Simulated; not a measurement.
Zn2SnO4:
```
CELL_PARAMETERS angstrom
      0.00000     4.31826     4.31826
      4.31826     0.00000     4.31826
      4.31826     4.31826     0.00000
ATOMIC_POSITIONS crystal
  Zn 0.62500 0.62500 0.62500
  Zn 0.12500 0.62500 0.62500
  Zn 0.62500 0.12500 0.62500
  Zn 0.62500 0.62500 0.12500
  Sn 0.25000 0.25000 0.25000
  Sn 0.00000 0.00000 0.00000
  O  0.86753 0.86753 0.86753
  O  0.39742 0.86753 0.86753
  O  0.86753 0.39742 0.86753
  O  0.86753 0.86753 0.39742
  O  0.38247 0.38247 0.38247
  O  0.85258 0.38247 0.38247
  O  0.38247 0.85258 0.38247
  O  0.38247 0.38247 0.85258
```

The unnamed program at the PBEsol level (PAW) gives a gap of 0.44 eV without spin–orbit coupling, maximum at Γ, minimum at Γ.

**Question.** What happens when spin–orbit coupling is switched on?

**Answer.** The gap stays essentially unchanged, to 0.44 eV; maximum at Γ, minimum at Γ.

**Question.** Give the electron effective mass with spin–orbit coupling.

**Answer.** 0.17 mₑ (isotropic).

**Question.** Give the hole effective mass with spin–orbit coupling, band 1 of 2 at the edge.

**Answer.** 7.7 along [100], 2.8 along [110], 1.8 along [111] (mₑ).

**Question.** Give the hole effective mass with spin–orbit coupling, band 2 of 2 at the edge.

**Answer.** 0.93 along [100], 1.2 along [110], 1.5 along [111] (mₑ).

Space group Fd-3m (spinel). The cell is a constructed one: a structure type filled with these elements; the Crystallography Open Database copy checked does not list it. Whether it is the stable phase at ambient conditions was not checked. Symmetry was held in the PBEsol relaxation; of distortions, only those at the zone centre were tested.

Potentials: the earlier of the program's two PAW sets. The files were generated under PBE; for other functionals the program regenerates the frozen cores, and for LDA and PBEsol the local potential too.
